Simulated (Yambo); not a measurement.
BSE-type run in Yambo on GaAlN2 (space group P-4m2, No. 115), at zero momentum.

Quantum ESPRESSO step (PBE, PseudoDojo standard norm-conserving files, scalar-relativistic):
```
&CONTROL
  calculation = 'nscf'
  pseudo_dir = './pseudo'
  outdir = './out'
/
&SYSTEM
  ibrav = 0
  nat = 4
  ntyp = 3
  ecutwfc = 84.0
  ecutrho = 336.0
  occupations = 'fixed'
  force_symmorphic = .true.
  nbnd = 33
/
&ELECTRONS
  conv_thr = 4e-09
  diago_full_acc = .true.
  diago_thr_init = 1e-08
/
ATOMIC_SPECIES
N 14.0070 N.upf
Al 26.9815 Al.upf
Ga 69.7230 Ga.upf
CELL_PARAMETERS angstrom
  3.142973914000   0.000000000000   0.000000000000
  0.000000000000   3.142973914000   0.000000000000
  0.000000000000   0.000000000000   4.423892966000
ATOMIC_POSITIONS crystal
N   0.500000000000   0.000000000000   0.739552870700
N   0.000000000000   0.500000000000   0.260447129300
Al   0.500000000000   0.500000000000   0.500000000000
Ga   0.000000000000   0.000000000000   0.000000000000
K_POINTS automatic
8 8 6 0 0 0
```

Yambo input:
```
rim_cut
optics
bse
bss
dipoles
RandQpts= 1000000
RandGvec= 1 Ry
FFTGvecs= 40 Ry
BSKmod= "HARTREE"
BSEmod= "resonant"
BSSmod= "hs"
BSENGexx= 15 Ry
% KfnQP_E
 1.211 | 1.0 | 1.0 |
%
% BSEQptR
 1 | 1 |
%
% BSEBands
 8 | 16 |
%
% BEnRange
 0.0 | 11.1 | eV
%
% BDmRange
 0.15 | 0.15 | eV
%
BEnSteps= 222
% BLongDir
 1.0 | 0.0 | 0.0 |
%
BSHayTrs= -0.02
BSSNEig= 24
WRbsWF
```

From the report:

The dimension is k points × valence × conduction bands = 384 × 6 × 3 = 6912.
```
  [SLEPC] Approach                          : Krylov-Schur
  [SLEPC] Number of requested eigenvalues   :  24
  [SLEPC] Number of eigenvalues        [NEV]:  24
   [K] Dimension                                    :   6912
   [K] Bands                                        :   8  16
   [K] Exchange res                                 : yes
   [K] Correlation res                              : no
   [K] W interaction is bare                        : no
   [K] RL vectors exchange                          :  303
```

Bands and orbitals come from the standard potentials; the scissor and the G0W0 gaps come from a run at the same geometry on the stringent ones, which hold whole semicore shells in the valence.

Spin-orbit coupling is not included.

Geometry relaxed with PBEsol.

The structure is a Materials Project entry; no match was found in the copy of COD used, and its stability was not checked.
